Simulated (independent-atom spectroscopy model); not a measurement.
X-ray reflectivity of LiNbO₃ / Si

Calculated: specular X-ray reflectivity by Parratt recursion with Névot-Croce roughness and Henke factors; no beam divergence or background; θ is the grazing angle of incidence, not 2θ. Photon energy 8047.8 eV; layers from the top.

```
 layer  density (g/cm³)  thickness (nm)  roughness of its top (nm)
LiNbO₃             4.37            5.32                       0.26
    Si             2.33       substrate                       0.55
```

| θ (°) | log₁₀ R |
| --- | --- |
| 0.1 | -0.01 |
| 0.15 | -0.02 |
| 0.2 | -0.04 |
| 0.25 | -0.46 |
| 0.3 | -0.78 |
| 0.35 | -1.03 |
| 0.4 | -1.25 |
| 0.45 | -1.46 |
| 0.5 | -1.68 |
| 0.55 | -1.90 |
| 0.6 | -2.13 |
| 0.65 | -2.38 |
| 0.7 | -2.64 |
| 0.75 | -2.92 |
| 0.8 | -3.19 |
| 0.85 | -3.42 |
| 0.9 | -3.53 |
| 0.95 | -3.54 |
| 1 | -3.51 |
| 1.05 | -3.48 |
| 1.1 | -3.47 |
| 1.15 | -3.49 |
| 1.2 | -3.52 |
| 1.25 | -3.58 |
| 1.3 | -3.66 |
| 1.35 | -3.77 |
| 1.4 | -3.88 |
| 1.45 | -4.02 |
| 1.5 | -4.17 |
| 1.55 | -4.32 |
| 1.6 | -4.46 |
| 1.65 | -4.57 |
| 1.7 | -4.63 |
| 1.75 | -4.65 |
| 1.8 | -4.65 |
| 1.85 | -4.64 |
| 1.9 | -4.64 |
| 1.95 | -4.65 |
| 2 | -4.68 |
| 2.05 | -4.71 |

The reflectivity stays below one half from 0.25° on. Away from its ends the grid shows 1 minimum deeper than 0.02 in log₁₀ R, and log₁₀ R is -4.7 at 2.05°.
